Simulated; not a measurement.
# K2FeCoC6N6, first-principles data

K2FeCoC6N6:
```xyz
16
Lattice="0.0000 5.0361 5.0361 5.0361 0.0000 5.0361 5.0361 5.0361 0.0000" Properties=species:S:1:pos:R:3 pbc="T T T"
K      7.5542     7.5542     7.5542
K      2.5181     2.5181     2.5181
Fe     0.0000     0.0000     0.0000
Co     5.0361     5.0361     5.0361
C      5.0361     8.1892     5.0361
C      5.0361     1.8831     5.0361
C      1.8831     5.0361     5.0361
C      8.1892     5.0361     5.0361
C      5.0361     5.0361     8.1892
C      5.0361     5.0361     1.8831
N      7.0120     5.0361     5.0361
N      3.0603     5.0361     5.0361
N      5.0361     7.0120     5.0361
N      5.0361     3.0603     5.0361
N      5.0361     5.0361     7.0120
N      5.0361     5.0361     3.0603
```
The run is spin-polarised; directions of the spins, atom by atom: 0 0 0 ↓ 0 0 0 0 0 0 0 0 0 0 0 0.

Space group Fm-3m (No. 225); conventional cell a = b = c = 10.072 Å, α = β = γ = 90.00°.

Method: plane-wave PAW PBE. Geometry: relaxed at this level of theory. Other levels are named where they apply.

### Cell and energy

```json
{
 "volume_per_atom": "15.97 Å³",
 "density": "2.27 g/cm³",
 "Formation energy from the elements (no fitted shifts)": "-0.018 eV/atom"
}
```

### Electronic structure

```json
{
 "electronic_character": "metallic (no gap)",
 "Density of states at the Fermi level": "0.72 states/eV per atom (mean over ±0.08 eV)"
}
```

### Magnetism

```json
{
 "magnetic_order": "ferromagnetic",
 "net_moment": "0.06 μB per atom"
}
```

### Mechanics

```json
{
  "Bulk modulus (Birch–Murnaghan fit)": "69.5 GPa",
  "Pressure derivative B′": "5.5"
}
```

The first step of the workflow began from a Materials Project structure, measured or hypothetical; the Crystallography Open Database files this formula in space group No. 225, but the cells were not matched. Whether it is the stable phase at ambient conditions was not checked. The cell was relaxed with PBE under the symmetry of its start; whether a distortion lowers the energy is not shown. Spin order of the final state: ferromagnetic, with low-spin Co (about 0.8 μB on Co, 1 μB per formula unit). Both starts compared were this same state with the spins reversed; neither high-spin Co, usual for Co(II) bound to the N ends of cyanide, nor an antiferromagnetic order was compared, so the metallic character, cell and energies hold for this low-spin state and not for a proven ground state. No Hubbard U is applied. The references are the lowest solids computed at this level, not always the standard phases (solids in place of the gases).

Potentials: the later of the program's two PAW sets.
